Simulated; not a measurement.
SnO$_{2}$:
```
SnO2
1.0
    3.54824     0.00000     0.00000
    0.00000     3.54824     0.00000
    0.00000     0.00000     5.43130
Sn O
2 4
Direct
  0.00000   0.00000   0.00000
  0.50000   0.50000   0.50000
  0.00000   0.50000   0.17679
  0.00000   0.50000   0.67679
  0.50000   0.00000   0.32321
  0.50000   0.00000   0.82321
```

Relaxed with r²SCAN. Special points in fractions of this cell's reciprocal vectors: Γ (0.000, 0.000, 0.000); X (0.000, 0.500, 0.000); M (0.500, 0.500, 0.000); Z (0.000, 0.000, 0.500); R (0.000, 0.500, 0.500); A (0.500, 0.500, 0.500).

Task: List the band energies nearest the valence-band maximum at these points for r²SCAN with spin–orbit coupling (plane waves, PAW).

Result: In eV from the valence-band maximum; about four levels below and three above (degenerate sets whole), none deeper than 8.9 eV; points with the same levels are listed once.

```json
[
 {"k": "Γ", "below": "-0.13 -0.13 -0.13 -0.13", "above": "1.72 1.72 4.92 4.92"},
 {"k": "X", "below": "-0.48 -0.48 -0.48 -0.48", "above": "5.32 5.32 5.32 5.32"},
 {"k": "M", "below": "0.00 0.00 0.00 0.00", "above": "6.60 6.60 6.60 6.60"},
 {"k": "Z", "below": "-0.08 -0.08 -0.08 -0.08", "above": "4.26 4.26 4.26 4.26"},
 {"k": "R", "below": "-1.23 -1.23 -1.23 -1.23", "above": "5.59 5.59 5.59 5.59"},
 {"k": "A", "below": "-0.41 -0.41 -0.41 -0.41", "above": "6.97 6.97 6.97 6.97"}
]
```

Space group P4_2/nmc. A made-up cell: these elements were put on the sites of a structure type; neither database checked (COD, Materials Project) lists it. It is not the phase usual at ambient conditions (space group No. 136). The r²SCAN relaxation kept the symmetry of its start. At this level the phase is mechanically unstable.

Potentials: the earlier of the program's two PAW sets. The files were generated under PBE; for other functionals the program regenerates the frozen cores, and for LDA and PBEsol the local potential too.
